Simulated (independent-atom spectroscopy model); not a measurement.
**La₃SbI₃: electron backscattering and penetration**

Material: La₃SbI₃, density 5.623 g/cm³ (from a DFT-relaxed cell). Monte Carlo simulation with 6000 electron tracks, free-atom Dirac elastic cross sections and the Joy-Luo stopping power; no straggling, secondaries or channelling.

Beam tilt 70° from the normal.

```tsv
beam (keV)	backscatter coefficient	mean exit energy / beam energy	depth holding 99 % of tracks (nm)	median deposition depth (nm)	radius holding 90 % of exits (nm)
3	0.65	0.79	86	18	50
7	0.65	0.83	290	69	160
25	0.66	0.86	2200	580	1200
```

Run: 0.89 s of CPU time on 1 thread of Intel(R) Xeon(R) Processor @ 2.60GHz (shared host), peak memory 0.87 GiB.
